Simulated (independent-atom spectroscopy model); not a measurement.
Simulated ion backscattering from a thin film (Rutherford cross sections with L'Ecuyer screening, mean atomic weights, no energy loss or resonances); ideal resolution, and atoms about as light as the ion give no peak. Conditions: 3 MeV ⁷Li ions, scattering angle 170°.

**Question.** Which composition gives this spectrum?

| energy (keV) | relative intensity |
| --- | --- |
| 1089 | 11.5 |
| 1862 | 50.8 |
| 2192 | 100.0 |

In this model the signal per atom, relative to the largest, is 0.115 for the peak at 1089, 0.508 for the peak at 1862, 1.00 for the peak at 2192.

A. Y₂Si₅Ni₃
B. YSiNi
C. Y₆Si₇Ni₁₆
D. YSiNi₄

**Answer.** B. Assignments: 1089 Si, 1862 Ni, 2192 Y. Intensity over signal per atom gives Si 11.5/0.115 ≈ 100, Ni 50.8/0.508 ≈ 100, Y 100.0/1.00 ≈ 100, in the ratio 1 : 1 : 1.
